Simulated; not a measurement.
A run. Input:

Input:
```yaml
crystal:
  lattice:
    - [-2.1936118021, 2.1936118021, 5.0617075616]
    - [2.1936118021, -2.1936118021, 5.0617075616]
    - [2.1936118021, 2.1936118021, -5.0617075616]
  atoms:
    - { symbol: La, position: [0.0, 0.0, 0.0] }
    - { symbol: Ge, position: [0.6240561987, 0.6240561987, 0.0] }
    - { symbol: Ge, position: [0.3759438013, 0.3759438013, 0.0] }
    - { symbol: Pd, position: [0.25, 0.75, 0.5] }
    - { symbol: Pd, position: [0.75, 0.25, 0.5] }
kpoints:
  mp_grid: { grid: [13, 13, 13] }
hamiltonian:
  xc: r2scan
  pseudopotentials: { paw: { folder: ./paw }, kind: paw }
scf:
  occupations: { method: gaussian, width: 0.05 }
relax:
  f_tol: 0.01
  max_steps: 60
  cell: { stress_tol: 0.015 }
output: { eigenvalues: true }
```

Output (shortened):

```
Pseudopotential: La, paw, valence charge 11
Pseudopotential: Ge, paw, valence charge 14
Pseudopotential: Pd, paw, valence charge 18
Functional definition: r2SCAN
Crystal: 5 atoms, lattice volume = 97.426 Å³
Basis set: ecut = 500 eV, 2451 PW (Γ), exchange–correlation on 180×180×180 points (64 copies of the dense FFT grid, shifted against one another)
Bands: 45, of which v1, the nominal top of the filled ones, is band 38 counted from 1 (37 counted from 0)
Symmetry: 16 space group operations
Space group: I4/mmm (ITA 139), of the structure as read, at distance tolerance 4.6e-5 Å
k-points: 196 of 2197
SCF iter   1: F=—  HF=-28873.515570 eV  |F-HF|=—  |Δ(HF+E_count)|=         —  Δρ=7.70e-1  dr2=1.13e3  dr2_τ=1.68e1  ethr=3.10e-3  ⟨swp⟩=6.1  Hψ=28823  notcnv=0
preconditioner: auto → Kerker (q_TF=auto, 2.612 Å⁻¹)
SCF iter   2: F=—  HF=-28891.571930 eV  |F-HF|=—  |Δ(HF+E_count)|=    1.81e1  Δρ=3.57e-1  dr2=1.41e2  dr2_τ=2.68e1  ethr=3.10e-3  ⟨swp⟩=12.4  Hψ=48446  notcnv=0  defer=245
SCF iter   3: F=—  HF=-28868.463056 eV  |F-HF|=—  |Δ(HF+E_count)|=    2.31e1  Δρ=2.11e-1  dr2=5.36e1  dr2_τ=1.24e0  ethr=3.10e-3  ⟨swp⟩=7.4  Hψ=27599  notcnv=0  defer=308
SCF iter   4: F=—  HF=-28852.132934 eV  |F-HF|=—  |Δ(HF+E_count)|=    1.63e1  Δρ=9.12e-2  dr2=1.20e1  dr2_τ=2.47e-1  ethr=3.10e-3  ⟨swp⟩=6.9  Hψ=29505  notcnv=0  defer=380
SCF iter   5: F=—  HF=-28848.459374 eV  |F-HF|=—  |Δ(HF+E_count)|=    3.67e0  Δρ=5.21e-2  dr2=4.74e0  dr2_τ=7.75e-2  ethr=3.10e-3  ⟨swp⟩=4.7  Hψ=19164  notcnv=0  defer=392
SCF iter   6: F=—  HF=-28847.498346 eV  |F-HF|=—  |Δ(HF+E_count)|=   9.61e-1  Δρ=3.59e-2  dr2=2.29e0  dr2_τ=2.83e-2  ethr=3.10e-3  ⟨swp⟩=5.4  Hψ=18430  notcnv=0  defer=404
SCF iter   7: F=—  HF=-28847.037082 eV  |F-HF|=—  |Δ(HF+E_count)|=   4.61e-1  Δρ=2.47e-2  dr2=1.09e0  dr2_τ=1.27e-2  ethr=3.05e-3  ⟨swp⟩=5.1  Hψ=13106  notcnv=0  defer=471
SCF iter   8: F=—  HF=-28846.711398 eV  |F-HF|=—  |Δ(HF+E_count)|=   3.26e-1  Δρ=9.64e-3  dr2=1.60e-1  dr2_τ=1.93e-3  ethr=1.45e-3  ⟨swp⟩=5.8  Hψ=22831  notcnv=0  defer=570
SCF iter  14: F=-28846.662101 eV  HF=-28846.662101 eV  |F-HF|=6.18e-9  |Δ(HF+E_count)|=   6.59e-9  Δρ=4.49e-6  dr2=3.28e-8  dr2_τ=7.17e-10  ethr=1.33e-10  ⟨swp⟩=12.0  Hψ=51551  notcnv=0
SCF 1 converged in 14 iterations: F = -28846.662101 eV  dr2 = 3.28e-8
relax step   1: F+E_penalty+E_count = -28846.66210147 eV  Δ(F+E_penalty+E_count) = +0.000e0 eV  max|allowed force component| = 1.081e-2 eV/Å  Δτ_max = 0.0000 Å  P = -0.016 GPa  Ω = 97.426 Å³  (14 SCF iters, dr2 threshold 1.00e-7 eV, accepted)
Crystal: 5 atoms, lattice volume = 97.419 Å³
Basis set: ecut = 500 eV, 2455 PW (Γ), exchange–correlation on 180×180×180 points (64 copies of the dense FFT grid, shifted against one another)
iter 1 solved again at ethr=3.35e-8 eV; its pass at ethr=3.10e-3 eV (dr2=2.52e-5 eV) is discarded
SCF iter   1: F=—  HF=-28846.662047 eV  |F-HF|=—  |Δ(HF+E_count)|=         —  Δρ=1.13e-4  dr2=1.06e-5  dr2_τ=9.21e-5  ethr=3.35e-8  ⟨swp⟩=3.0  Hψ=42968  notcnv=0
preconditioner: auto → Kerker (q_TF=auto, 2.612 Å⁻¹)
SCF iter   2: F=—  HF=-28846.662205 eV  |F-HF|=—  |Δ(HF+E_count)|=   1.59e-4  Δρ=7.33e-5  dr2=4.95e-6  dr2_τ=9.06e-8  ethr=1.41e-8  ⟨swp⟩=2.3  Hψ=16263  notcnv=0
SCF iter   3: F=—  HF=-28846.662205 eV  |F-HF|=—  |Δ(HF+E_count)|=   2.55e-7  Δρ=2.27e-5  dr2=6.30e-7  dr2_τ=2.98e-8  ethr=6.60e-9  ⟨swp⟩=2.0  Hψ=11713  notcnv=0
SCF iter   4: F=—  HF=-28846.662205 eV  |F-HF|=—  |Δ(HF+E_count)|=   1.17e-7  Δρ=1.08e-5  dr2=1.70e-7  dr2_τ=1.24e-8  ethr=8.40e-10  ⟨swp⟩=2.0  Hψ=12256  notcnv=0
SCF iter   5: F=-28846.662205 eV  HF=-28846.662205 eV  |F-HF|=3.79e-9  |Δ(HF+E_count)|=   1.70e-9  Δρ=6.16e-6  dr2=3.32e-8  dr2_τ=1.36e-9  ethr=7.45e-11  ⟨swp⟩=4.4  Hψ=32444  notcnv=0
SCF 2 converged in 5 iterations: F = -28846.662205 eV  dr2 = 3.32e-8
relax step   2: F+E_penalty+E_count = -28846.66220546 eV  Δ(F+E_penalty+E_count) = -1.040e-4 eV  max|allowed force component| = 4.411e-3 eV/Å  Δτ_max = 0.0003 Å  P = -0.008 GPa  Ω = 97.419 Å³  energy of the carried Pulay correction = +4.095e-6 eV  (5 SCF …
Crystal: 5 atoms, lattice volume = 97.406 Å³
Basis set: ecut = 500 eV, 2471 PW (Γ), exchange–correlation on 180×180×180 points (64 copies of the dense FFT grid, shifted against one another)
iter 1 solved again at ethr=6.78e-9 eV; its pass at ethr=3.10e-3 eV (dr2=5.08e-6 eV) is discarded
SCF iter   1: F=—  HF=-28846.662187 eV  |F-HF|=—  |Δ(HF+E_count)|=         —  Δρ=5.06e-5  dr2=2.01e-6  dr2_τ=2.18e-5  ethr=6.78e-9  ⟨swp⟩=3.0  Hψ=42960  notcnv=0
preconditioner: auto → Kerker (q_TF=auto, 2.612 Å⁻¹)
SCF iter   2: F=—  HF=-28846.662225 eV  |F-HF|=—  |Δ(HF+E_count)|=   3.74e-5  Δρ=3.48e-5  dr2=1.09e-6  dr2_τ=3.01e-8  ethr=2.68e-9  ⟨swp⟩=2.5  Hψ=16312  notcnv=0
SCF iter   3: F=—  HF=-28846.662225 eV  |F-HF|=—  |Δ(HF+E_count)|=   2.07e-8  Δρ=1.80e-5  dr2=3.45e-7  dr2_τ=1.14e-8  ethr=1.46e-9  ⟨swp⟩=2.4  Hψ=11987  notcnv=0
SCF iter   4: F=—  HF=-28846.662225 eV  |F-HF|=—  |Δ(HF+E_count)|=   2.35e-8  Δρ=5.43e-6  dr2=3.04e-8  dr2_τ=3.98e-9  ethr=4.59e-10  ⟨swp⟩=2.0  Hψ=12587  notcnv=0
SCF iter   5: F=-28846.662225 eV  HF=-28846.662225 eV  |F-HF|=3.71e-10  |Δ(HF+E_count)|=   2.84e-9  Δρ=2.57e-6  dr2=5.93e-9  dr2_τ=1.56e-10  ethr=9.26e-12  ⟨swp⟩=3.2  Hψ=37617  notcnv=0
SCF 3 converged in 5 iterations: F = -28846.662225 eV  dr2 = 5.93e-9
relax step   3: F+E_penalty+E_count = -28846.66222482 eV  Δ(F+E_penalty+E_count) = -1.936e-5 eV  max|allowed force component| = 3.683e-4 eV/Å  Δτ_max = 0.0000 Å  P = +0.005 GPa  Ω = 97.406 Å³  energy of the carried Pulay correction = +1.099e-5 eV  (5 SCF …
Crystal: 5 atoms, lattice volume = 97.406 Å³
iter 1 solved again at ethr=2.82e-8 eV; its pass at ethr=3.10e-3 eV (dr2=2.11e-5 eV) is discarded
SCF iter   1: F=—  HF=-28846.662212 eV  |F-HF|=—  |Δ(HF+E_count)|=         —  Δρ=3.33e-5  dr2=3.03e-8  dr2_τ=2.39e-8  ethr=2.82e-8  ⟨swp⟩=3.8  Hψ=58502  notcnv=0
preconditioner: auto → Kerker (q_TF=auto, 2.612 Å⁻¹)
SCF iter   2: F=—  HF=-28846.662217 eV  |F-HF|=—  |Δ(HF+E_count)|=   4.96e-6  Δρ=1.69e-5  dr2=8.75e-9  dr2_τ=6.21e-8  ethr=4.04e-11  ⟨swp⟩=2.9  Hψ=16839  notcnv=0
SCF iter   3: F=—  HF=-28846.662221 eV  |F-HF|=—  |Δ(HF+E_count)|=   3.30e-6  Δρ=1.66e-6  dr2=1.68e-9  dr2_τ=4.74e-10  ethr=1.17e-11  ⟨swp⟩=2.0  Hψ=14623  notcnv=0
SCF iter   4: F=—  HF=-28846.662221 eV  |F-HF|=—  |Δ(HF+E_count)|=   1.46e-8  Δρ=5.55e-7  dr2=5.47e-10  dr2_τ=2.48e-11  ethr=2.23e-12  ⟨swp⟩=2.0  Hψ=12381  notcnv=0
SCF iter   5: F=—  HF=-28846.662221 eV  |F-HF|=—  |Δ(HF+E_count)|=  8.37e-10  Δρ=1.96e-7  dr2=9.20e-11  dr2_τ=1.86e-12  ethr=1.00e-12  ⟨swp⟩=2.0  Hψ=10999  notcnv=0
SCF iter   6: F=—  HF=-28846.662221 eV  |F-HF|=—  |Δ(HF+E_count)|=  2.55e-11  Δρ=7.44e-8  dr2=9.48e-12  dr2_τ=3.27e-13  ethr=1.00e-12  ⟨swp⟩=1.0  Hψ=8820  notcnv=0
SCF iter   7: F=-28846.662221 eV  HF=-28846.662221 eV  |F-HF|=3.64e-12  |Δ(HF+E_count)|=  1.09e-11  Δρ=1.64e-8  dr2=2.92e-13  dr2_τ=9.06e-15  ethr=1.00e-12  ⟨swp⟩=5.1  Hψ=37726  notcnv=0
SCF 4 converged in 7 iterations: F = -28846.662221 eV  dr2 = 2.92e-13
relax step   4: F+E_penalty+E_count = -28846.66222073 eV  Δ(F+E_penalty+E_count) = +4.090e-6 eV  max|allowed force component| = 3.810e-4 eV/Å  Δτ_max = 0.0000 Å  P = +0.005 GPa  Ω = 97.406 Å³  stress off target by 6.17e-3 GPa  SCF on the basis re-selected at …
basis re-selected at this cell: Δ(F+E_penalty+E_count) = +4.090e-6 eV, ΔP =  0.000 GPa vs the last step
the relaxation is at rest under the 16 symmetry operations that the run kept from its start: a minimum is not shown …
SCF converged after 7 iterations
Free energy (F): -28846.662221 eV
Harris-Foulkes:  -28846.662221 eV  (|F-HF|=3.64e-12)
Internal energy: -28846.659342 eV  (E = F + TS)
E sigma→0 (E₀):  -28846.660781 eV
Entropy (-TS):   -0.002879 eV (-0.576 meV/atom)
Fermi energy:    14.436392 eV
--- Per-component energies (eV) ---
  E_band       = -675.030534
  E_kinetic    = 1273.434236
  E_local      = -9612.883033  (includes V_loc(G=0)·N_el)
  E_nonlocal   = 1264.111873
  E_hartree    = 4305.404078
  E_xc         = -529.159887
  E_vxc        = -677.739224  (∫ρ·V_xc dr)
  E_paw        = -17157.508024  (= ΣΔE_a)
  E_vpaw       = -1577.228037  (= ΣTr[D̂ρ^β])
  E_aug_tail   = 0.000299  (compensation charges beyond the density's cutoff)
  E_vtau       = 44.465200  (kinetic-family band-sum trace: ∫τ·v_τ [+ j·A + Jᵃ·Aᵃ] dr)
  E_ewald      = -8387.051419
  E_core_change = -3.007465  (= ΣΔE_core)
  E_smearing   = -0.002879  (= −TS)
  E_closure    =  0.000000  (closes the sum)
  Σ components = -28846.662221   (vs F -28846.662221, Δ=0.00e0)
  [band-id]    e_kinetic+e_local+e_nonlocal+2·e_hartree+e_vxc+e_vpaw+e_augmentation_tail+e_vtau = -675.030530   (vs E_band -675.030534, Δ=3.43e-6)
--- Forces (eV/Å), atoms counted from 1 ---
  atom   1  La     0.00000000     0.00000000     0.00000000
  atom   2  Ge     0.00000000     0.00000000     0.00038098
  atom   3  Ge     0.00000000     0.00000000    -0.00038098
  atom   4  Pd     0.00000000     0.00000000     0.00000000
  atom   5  Pd     0.00000000     0.00000000     0.00000000
  max |Σ_I F_I| component: 1.39e-17 eV/Å
--- Stress (GPa, compression-positive) ---
        0.006166       0.000000       0.000000
        0.000000       0.006166       0.000000
        0.000000       0.000000       0.003345
  P = ⅓ Tr σ = 0.0052 GPa (0.052 kbar)
--- Band table (eV; the first three rows and the last of 196) ---
  k-point 0: bands = ["-72.5709", "-72.5633", "-37.5054", "-37.5054", "-37.4974", "-37.4855", "-37.4479", "-37.4479", "-19.3078", "-10.5783", "-10.4984", "-10.4984", "-10.4283", "-10.4202", "-10.4199", "-10.4180", "-10.4180", "-10.4041", "-10.3753", …
  k-point 1: bands = ["-72.5707", "-72.5635", "-37.5057", "-37.5018", "-37.4970", "-37.4858", "-37.4516", "-37.4476", "-19.3065", "-10.5783", "-10.4986", "-10.4986", "-10.4282", "-10.4202", "-10.4199", "-10.4181", "-10.4180", "-10.4043", "-10.3752", …
  k-point 2: bands = ["-72.5701", "-72.5641", "-37.5068", "-37.4960", "-37.4918", "-37.4867", "-37.4619", "-37.4468", "-19.3028", "-10.5784", "-10.4994", "-10.4991", "-10.4280", "-10.4202", "-10.4198", "-10.4182", "-10.4182", "-10.4048", "-10.3748", …
  k-point 195: bands = ["-72.5708", "-72.5634", "-37.5046", "-37.5045", "-37.4973", "-37.4856", "-37.4488", "-37.4488", "-19.3052", "-10.5790", "-10.5004", "-10.5002", "-10.4311", "-10.4174", "-10.4162", "-10.4161", "-10.4151", "-10.4089", "-10.3738", …
--- Relaxed structure (3 steps of the walk, 3 accepted, 1 SCFs on fresh bases) ---
  F+E_penalty+E_count = -28846.66222073 eV   max|allowed force component| = 3.810e-4 eV/Å   (the final SCF, on the basis selected at the relaxed cell)
  cell:  # Å, volume = 97.4064 Å³
    - [-2.19553872620992, 2.19553872620992, 5.051790449602424]
    - [2.19553872620992, -2.19553872620992, 5.051790449602424]
    - [2.19553872620992, 2.19553872620992, -5.051790449602424]
  atoms:
    - { symbol: La, position: [0.0, 0.0, 0.0] }
    - { symbol: Ge, position: [0.6240864243202286, 0.6240864243202286, 0.0] }
    - { symbol: Ge, position: [0.3759135756797714, 0.3759135756797714, 0.0] }
    - { symbol: Pd, position: [0.24999999999999994, 0.7500000000000001, 0.5000000000000001] }
    - { symbol: Pd, position: [0.7500000000000001, 0.24999999999999994, 0.5000000000000001] }
```

Cost: about 11 core-minutes (a rough figure) on shared cores.

The first step of the workflow began from a Materials Project structure, measured or hypothetical; the Crystallography Open Database copy checked does not list it. Its standing as an ambient phase is unchecked. The r²SCAN relaxation kept the symmetry of its start; its stability against distortions is not shown here. The run is not spin-polarised. Spin–orbit coupling is left out wherever it is not named.

Potentials: the earlier of the program's two PAW sets. The files were generated under PBE; for other functionals the program regenerates the frozen cores, and for LDA and PBEsol the local potential too.

The program is a plane-wave DFT code.
